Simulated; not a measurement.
**Vacancy hop by nudged elastic band: RbAg3Se2**

The input file (plane waves):

```yaml
crystal:
  lattice:
    - [-2.6e-07, 8.95567, -1.2e-07]
    - [8.46084207, -2.23891725, 3.0e-08]
    - [3.647652, 0.0, -8.223639]
  atoms:
    - { symbol: Ag, position: [0.03167826, 0.11274278, 0.60336118] }
    - { symbol: Ag, position: [0.47178563, 0.88866487, 0.39656763] }
    - { symbol: Se, position: [0.26258722, 0.03647134, 0.78222722] }
    - { symbol: Se, position: [0.23859823, 0.95990733, 0.2179943] }
    - { symbol: Ag, position: [0.29353872, 0.1863684, 0.35741565] }
    - { symbol: Ag, position: [0.20108727, 0.81330599, 0.64466658] }
    - { symbol: Ag, position: [0.34612828, 0.37733791, 0.55772894] }
    - { symbol: Ag, position: [0.15622984, 0.62060733, 0.44132184] }
    - { symbol: Se, position: [0.09772649, 0.39942786, 0.30082657] }
    - { symbol: Se, position: [0.39897057, 0.60210228, 0.69673162] }
    - { symbol: Rb, position: [0.06812904, 0.27190751, 0.95187454] }
    - { symbol: Rb, position: [0.43229457, 0.72481656, 0.04784481] }
    - { symbol: Ag, position: [0.53061534, 0.11045053, 0.6038151] }
    - { symbol: Ag, position: [0.9689352, 0.88703352, 0.4005588] }
    - { symbol: Se, position: [0.7536018, 0.03525599, 0.77927655] }
    - { symbol: Se, position: [0.7398898, 0.96193109, 0.21925142] }
    - { symbol: Ag, position: [0.79453776, 0.18450385, 0.35504638] }
    - { symbol: Ag, position: [0.70380247, 0.81333168, 0.6404733] }
    - { symbol: Ag, position: [0.84342226, 0.38070945, 0.56029776] }
    - { symbol: Se, position: [0.59717677, 0.4033277, 0.296083] }
    - { symbol: Se, position: [0.90207452, 0.60035451, 0.69713112] }
    - { symbol: Rb, position: [0.57045581, 0.27044413, 0.95486223] }
    - { symbol: Rb, position: [0.93194204, 0.73060855, 0.04425422] }
kpoints:
  mp_grid: { grid: [2, 2, 2] }
magnetization:
  spin_polarized: false
scf:
  occupations: { method: cold, width: 0.15 }
hamiltonian:
  pseudopotentials: { kind: paw }
  xc: pbe
basis:
  ecutwfc: 420
neb:
  images: 5
  relax_end_points: true
  climbing: true
  f_tol: 0.05
  max_iterations: 40
  order_check: false
  final_atoms:
    - { symbol: Ag, position: [0.03167826, 0.11274278, 0.60336118] }
    - { symbol: Ag, position: [0.65336335, 0.61917719, 0.44116145] }
    - { symbol: Se, position: [0.26258722, 0.03647134, 0.78222722] }
    - { symbol: Se, position: [0.23859823, 0.95990733, 0.2179943] }
    - { symbol: Ag, position: [0.29353872, 0.1863684, 0.35741565] }
    - { symbol: Ag, position: [0.20108727, 0.81330599, 0.64466658] }
    - { symbol: Ag, position: [0.34612828, 0.37733791, 0.55772894] }
    - { symbol: Ag, position: [0.15622984, 0.62060733, 0.44132184] }
    - { symbol: Se, position: [0.09772649, 0.39942786, 0.30082657] }
    - { symbol: Se, position: [0.39897057, 0.60210228, 0.69673162] }
    - { symbol: Rb, position: [0.06812904, 0.27190751, 0.95187454] }
    - { symbol: Rb, position: [0.43229457, 0.72481656, 0.04784481] }
    - { symbol: Ag, position: [0.53061534, 0.11045053, 0.6038151] }
    - { symbol: Ag, position: [0.9689352, 0.88703352, 0.4005588] }
    - { symbol: Se, position: [0.7536018, 0.03525599, 0.77927655] }
    - { symbol: Se, position: [0.7398898, 0.96193109, 0.21925142] }
    - { symbol: Ag, position: [0.79453776, 0.18450385, 0.35504638] }
    - { symbol: Ag, position: [0.70380247, 0.81333168, 0.6404733] }
    - { symbol: Ag, position: [0.84342226, 0.38070945, 0.56029776] }
    - { symbol: Se, position: [0.59717677, 0.4033277, 0.296083] }
    - { symbol: Se, position: [0.90207452, 0.60035451, 0.69713112] }
    - { symbol: Rb, position: [0.57045581, 0.27044413, 0.95486223] }
    - { symbol: Rb, position: [0.93194204, 0.73060855, 0.04425422] }
```

Launch command:

```bash
dft run input.yaml --threads 4 --pin off --max-ram 8192MiB --backend cpu --events-out ev --progress --plain --runs-dir out
```

Origin of the cell: a database entry, scaled a little.

The cell is 2×1×1 cells of RbAg3Se2 with one Ag taken out; atom 2 (Ag) hops into the empty site, 3.10 Å away before the end points are relaxed. All atoms were shaken by about 0.02 Å first.

Output (shortened):

```
Warning: neb: disabling space-group detection — the band's intermediate images generally break the endpoint symmetry, so no spatial operation reduces the k-mesh or symmetrises the density, ex […]
Pseudopotentials: kind: paw
Pseudopotential: Ag, paw, valence charge 19, recommended cutoff 420 eV (normal), Ag.paw
Pseudopotential: Se, paw, valence charge 16, recommended cutoff 420 eV (normal), Se.paw
Pseudopotential: Rb, paw, valence charge 9, recommended cutoff 420 eV (normal), Rb.paw
Functional definition: PBE
  exchange = pbe_x(kappa = kappa, mu = beta*pi^2/3)
  correlation = pbe_c(beta = beta)
parallel-image band execution: 4 concurrent image workers
NEB image 0
Crystal: 23 atoms, lattice volume = 623.126 Å³
Basis set: ecut = 420 eV, 12187 PW (Γ), exchange–correlation on 120×120×128 points (8 copies of the dense FFT grid, shifted against one another)
[… 9 lines left out …]
Initial density: superposition of atomic densities (neutral atoms: chi_scale 0, normalization atom), corrected by the library's trained network
Functional: x = pbe(κ = 0.804, μ = 0.219515), c = pbe(β = 0.066725)
SCF iter   1: F=—  HF=-140327.597632 eV  Δρ=2.60e-3  dr2=6.66e-2  defer=41
SCF iter   2: F=—  HF=-140327.601679 eV  S|Δr|=    0.00e0  Δρ=1.55e-3  dr2=2.95e-2  defer=44
SCF iter   3: F=—  HF=-140327.596629 eV  S|Δr|=    0.00e0  Δρ=7.73e-4  dr2=1.02e-2  defer=44
[… 3 lines left out …]
SCF iter   7: F=—  HF=-140327.594213 eV  S|Δr|=    0.00e0  Δρ=9.61e-6  dr2=1.20e-6  defer=44
SCF iter   8: F=—  HF=-140327.594213 eV  S|Δr|=    0.00e0  Δρ=3.41e-6  dr2=1.86e-7  defer=44
SCF iter   9: F=-140327.594213 eV  HF=-140327.594213 eV  S|Δr|=    0.00e0  Δρ=1.66e-6  dr2=3.91e-8
NEB iter   1: max|band force component| = 1.463e1 eV/Å  barrier→ = 4.7695 eV  barrier← = 4.6453 eV  Δτ_max = 0.2000 Å  (69 SCF iters)
NEB iter   2: max|band force component| = 3.073e0 eV/Å  barrier→ = 1.2142 eV  barrier← = 1.0901 eV  Δτ_max = 0.1946 Å  (52 SCF iters)
NEB iter   3: max|band force component| = 2.030e0 eV/Å  barrier→ = 0.8196 eV  barrier← = 0.6954 eV  Δτ_max = 0.1977 Å  (48 SCF iters)
NEB iter   4: max|band force component| = 7.818e-1 eV/Å  barrier→ = 0.4756 eV  barrier← = 0.3514 eV  Δτ_max = 0.1977 Å  (47 SCF iters)
NEB iter   5: max|band force component| = 3.743e-1 eV/Å  barrier→ = 0.3524 eV  barrier← = 0.2283 eV  CI = image 3  Δτ_max = 0.1963 Å  (45 SCF iters)
NEB iter   6: max|band force component| = 2.292e-1 eV/Å  barrier→ = 0.3320 eV  barrier← = 0.2078 eV  CI = image 3  Δτ_max = 0.1988 Å  (45 SCF iters)
NEB iter   7: max|band force component| = 1.544e-1 eV/Å  barrier→ = 0.3456 eV  barrier← = 0.2214 eV  CI = image 3  Δτ_max = 0.1974 Å  (43 SCF iters)
NEB iter   8: max|band force component| = 2.996e-1 eV/Å  barrier→ = 0.3394 eV  barrier← = 0.2153 eV  CI = image 3  Δτ_max = 0.0994 Å  (41 SCF iters)
NEB iter   9: max|band force component| = 4.774e-2 eV/Å  barrier→ = 0.3318 eV  barrier← = 0.2077 eV  CI = image 3  Δτ_max = 0.0452 Å  (37 SCF iters)
NEB iter  10: max|band force component| = 1.005e-1 eV/Å  barrier→ = 0.3298 eV  barrier← = 0.2056 eV  CI = image 3  Δτ_max = 0.0555 Å  (8 SCF iters)
NEB iter  11: max|band force component| = 2.190e-2 eV/Å  barrier→ = 0.3282 eV  barrier← = 0.2040 eV  CI = image 3  Δτ_max = 0.0000 Å  (36 SCF iters)
--- NEB band (7 images, 11 band iterations, 471 SCF iterations, 183 more in tests of the images' electronic states and relaxations of end points) ---
  forward barrier  = 0.328198 eV
  backward barrier = 0.204041 eV
  lagrangian_above_aufbau_ev (what the smearing adds, to first order; not taken off the barriers): saddle image +0.007310 eV, end points +0.002563 and +0.017619 eV
  climbing image's point = of an order that was not read
  energies are F+E_penalty+E_count in eV, relative to image 0
  image     s (Å)  Δ vs image 0  max|band force component| (eV/Å)
      0    0.0000      0.000000                                 —
      1    0.6682      0.064067                          1.278e-2
      2    1.3363      0.233746                          2.190e-2
  *   3    2.0045      0.328198                          1.772e-2
      4    3.0541      0.205721                          2.029e-2
      5    4.1040      0.164958                          6.323e-3
      6    5.1536      0.124157                                 —
```

The converged band:

```json
{"image": "0", "path over all atoms (Å)": "0.00", "ΔF (eV)": "0.000", "Ag x": "8.78", "y": "2.26", "z (Å)": "-3.37"}
{"image": "1", "path over all atoms (Å)": "0.67", "ΔF (eV)": "0.064", "Ag x": "8.47", "y": "2.56", "z (Å)": "-3.41"}
{"image": "2", "path over all atoms (Å)": "1.34", "ΔF (eV)": "0.234", "Ag x": "8.03", "y": "2.99", "z (Å)": "-3.48"}
{"image": "3", "path over all atoms (Å)": "2.00", "ΔF (eV)": "0.328", "Ag x": "7.58", "y": "3.44", "z (Å)": "-3.51"}
{"image": "4", "path over all atoms (Å)": "3.05", "ΔF (eV)": "0.206", "Ag x": "6.98", "y": "4.04", "z (Å)": "-3.61"}
{"image": "5", "path over all atoms (Å)": "4.10", "ΔF (eV)": "0.165", "Ag x": "6.76", "y": "4.39", "z (Å)": "-3.88"}
{"image": "6", "path over all atoms (Å)": "5.15", "ΔF (eV)": "0.124", "Ag x": "6.57", "y": "4.62", "z (Å)": "-4.15"}
```

Highest image (3), forces in eV/Å:

```xyz
23
Lattice="0.000 8.956 0.000 8.461 -2.239 0.000 3.648 0.000 -8.224" Properties=species:S:1:pos:R:3:forces:R:3 pbc="T T T" image=3
Ag    3.227   -0.059   -4.815   -0.003   -0.006   -0.002
Ag    7.582    3.444   -3.507    0.005    0.001   -0.006
Se    3.057    2.173   -6.323   -0.002   -0.001    0.007
Se    8.967    0.018   -2.071    0.001   -0.001    0.004
Ag    3.001    2.269   -2.817    0.001    0.001   -0.002
Ag    9.251    0.194   -4.947    0.008    0.004   -0.005
Ag    5.215    2.328   -4.720   -0.004   -0.007   -0.005
Ag    6.743    0.040   -3.608   -0.010   -0.004    0.001
Se    4.432    0.005   -2.401    0.002   -0.001   -0.002
Se    7.633    2.244   -5.810    0.000    0.009    0.008
Rb    5.711    0.040   -7.822   -0.003   -0.001    0.004
Rb    6.394    2.185   -0.328    0.000   -0.001    0.003
Ag    3.096    4.443   -4.885   -0.002    0.014   -0.002
Ag    8.808    6.598   -3.391    0.000   -0.004   -0.003
Se    3.157    6.684   -6.295   -0.009   -0.005    0.008
Se    9.068    4.549   -1.779    0.000    0.004   -0.004
Ag    2.988    6.647   -2.860   -0.006   -0.003   -0.006
Ag    9.131    4.633   -5.562    0.012   -0.002    0.003
Ag    5.391    6.340   -4.484    0.018   -0.003    0.001
Se    4.648    4.428   -2.586   -0.003    0.006   -0.007
Se    7.594    6.821   -5.790   -0.010   -0.003    0.005
Rb    5.763    4.467   -7.913    0.005    0.002   -0.003
Rb    6.425    6.677   -0.447   -0.002    0.000    0.004
```

Barrier of this path: 0.33 eV forwards, 0.20 eV backwards, after 11 band iterations.

Caveats: no moments, though an odd count or open d shells may carry them; the k mesh is coarse if the cell is a metal; a small cell with a neutral vacancy and no spin, whose shape can make like sites unlike; the cell is held at a rescaled volume, and strain moves barriers; the hop was drawn among near neighbours and need not be the easiest path; few images and a loose tolerance, and neither the top nor the ends were tested for their order; another atom moves far along the path.

Time: 13 min on 4 threads of Intel(R) Xeon(R) 6975P-C (Granite Rapids), with other jobs on the host, peak memory 5.9 GiB, from the program's own first density.
